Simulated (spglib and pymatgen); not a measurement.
Space group P6₃mc (No. 186); a = b = 4.2215 Å, c = 6.8167 Å, α = β = 90.00°, γ = 120.00°

```tsv
atom	site	symmetry	x	y	z
Mg	2b	3m.	0.6667	0.3333	0.4983
Se	2b	3m.	0.3333	0.6667	0.3767
```

Task: What layers does a cut along (001) meet, and what is the surface unit cell?

Result: Surface mesh 4.221 Å × 4.221 Å, angle 120.0°, area 15.43 Å². The stacking repeats (up to a lateral shift) every 6.817 Å. Layers (atoms within 0.1 Å grouped), per mesh:

```csv
layer,height (Å),atoms,formal charge,gap to next (Å)
1,0.00,Se,-2,0.83
2,0.83,Mg,+2,2.58
3,3.41,Se,-2,0.83
4,4.24,Mg,+2,2.58
```

With formal charges Mg +2, Se -2: every repeat unit of whole layers carries a dipole, Tasker type III (polar); the ideal cut needs charge compensation.

Coordinates from mp-1018040 of the Materials Project (computed, not measured). Analysis: spglib and pymatgen, 0.01 Å.
